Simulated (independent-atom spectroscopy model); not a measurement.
Calculated for a thin film: kinematic factor at the mean atomic weight, Rutherford cross section in the laboratory frame with L'Ecuyer screening, area = atoms × cross section. Energy loss, isotope splitting and nuclear resonances are left out, resolution is ideal, and atoms about as light as the ion give no peak. Conditions: 3 MeV ⁷Li ions, scattering angle 170°.

Question: Which composition gives this spectrum?

```
energy (keV)  relative intensity
        2009                17.6
        2341                21.3
        2411               100.0
```

In this model the signal per atom, relative to the largest, is 0.352 for the peak at 2009, 0.851 for the peak at 2341, 1.00 for the peak at 2411.

A. CdGa₂Te₄
B. CdGa₆Te₁₀
C. Cd₂GaTe₄
D. Cd₂Ga₃Te₅

Answer: A. Assignments: 2009 Ga, 2341 Cd, 2411 Te. Intensity over signal per atom gives Ga 17.6/0.352 ≈ 50, Cd 21.3/0.851 ≈ 25, Te 100.0/1.00 ≈ 100, in the ratio 2 : 1 : 4.
